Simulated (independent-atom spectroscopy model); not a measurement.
# Electron backscattering and penetration of Ce₄Sb₃

Material: Ce₄Sb₃, density 7.053 g/cm³ (from a DFT-relaxed cell). Monte Carlo simulation with 6000 electron tracks, free-atom Dirac elastic cross sections and the Joy-Luo stopping power; no straggling, secondaries or channelling.

Beam tilt 70° from the normal.

| beam (keV) | backscatter coefficient | mean exit energy / beam energy | depth holding 99 % of tracks (nm) | median deposition depth (nm) | radius holding 90 % of exits (nm) |
| --- | --- | --- | --- | --- | --- |
| 2 | 0.63 | 0.78 | 40 | 7.6 | 23 |
| 25 | 0.66 | 0.85 | 1700 | 450 | 960 |
| 30 | 0.68 | 0.86 | 2300 | 600 | 1200 |

Run: 1.5 s of CPU time on 1 thread of Intel(R) Xeon(R) Processor @ 2.60GHz (shared host), peak memory 0.87 GiB.
